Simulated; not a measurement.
Ge₂BN:
```yaml
crystal:
  lattice:
    - [1.65314, 0.95444, 5.43771]
    - [-1.65314, 0.95444, 5.43771]
    - [0.00000, -1.90889, 5.43771]
  atoms:
    - { symbol: B, position: [0.98601, 0.98601, 0.98601] }
    - { symbol: N, position: [0.89080, 0.89080, 0.89080] }
    - { symbol: Ge, position: [0.51081, 0.51081, 0.51081] }
    - { symbol: Ge, position: [0.36235, 0.36235, 0.36235] }
```

Relaxed with LDA. Special points in fractions of this cell's reciprocal vectors: Γ (0.000, 0.000, 0.000); T (0.500, 0.500, 0.500); H2 (0.813, 0.187, 0.500); H0 (0.500, -0.187, 0.187); L (0.500, 0.000, 0.000); S0 (0.344, -0.344, 0.000); S2 (0.656, 0.000, 0.344); F (0.500, 0.000, 0.500).

Task: List the band energies nearest the Fermi level at these points for LDA in a plane-wave PAW code.

Result: In eV from the Fermi level; about four levels below and three above (degenerate sets whole), none deeper than 8.9 eV; points with the same levels are listed once.

| k | below | above |
|---|---|---|
| Γ | -4.73 -4.73 -2.54 -1.95 | 1.15 1.15 3.97 3.97 |
| T | -5.60 -4.70 -4.70 -0.11 | 0.78 0.78 3.30 |
| H2 | -7.02 -5.09 -4.52 -2.78 | 1.33 1.96 3.05 |
| L | -6.24 -5.90 -5.04 -1.47 | 0.50 2.93 3.85 |
| S0 | -7.15 -5.01 -4.74 -2.84 | 1.22 2.58 2.88 |
| F | -5.16 -2.20 -0.93 -0.64 | 0.75 3.23 4.36 |

Space group R3m. The start of the workflow was typed in or built on a structure type; neither database checked (COD, Materials Project) lists it. Its standing as an ambient phase is unchecked. The cell was relaxed with LDA under the symmetry of its start; whether a distortion lowers the energy is not shown. Its formation energy is positive at this level, so the cell may be metastable or incomplete. Spin–orbit coupling is left out wherever it is not named.

Potentials: the earlier of the program's two PAW sets. The files were generated under PBE; for other functionals the program regenerates the frozen cores, and for LDA and PBEsol the local potential too.
